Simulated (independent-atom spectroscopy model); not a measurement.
Simulated ion backscattering from a thin film (Rutherford cross sections with L'Ecuyer screening, mean atomic weights, no energy loss or resonances); ideal resolution, and atoms about as light as the ion give no peak. Conditions: 1.5 MeV ⁴He ions, scattering angle 165°.

Task: Which composition gives this spectrum?

```
energy (keV)  relative intensity
        1148                20.3
        1197                26.8
        1345               100.0
```

In this model the signal per atom, relative to the largest, is 0.203 for the peak at 1148, 0.268 for the peak at 1197, 1.00 for the peak at 1345.

A. Nd₂Ga₂Co₁₅
B. NdGaCo
C. Nd₈Ga₃Co
D. NdGaCo₄

Result: B. Assignments: 1148 Co, 1197 Ga, 1345 Nd. Intensity over signal per atom gives Co 20.3/0.203 ≈ 100, Ga 26.8/0.268 ≈ 100, Nd 100.0/1.00 ≈ 100, in the ratio 1 : 1 : 1.
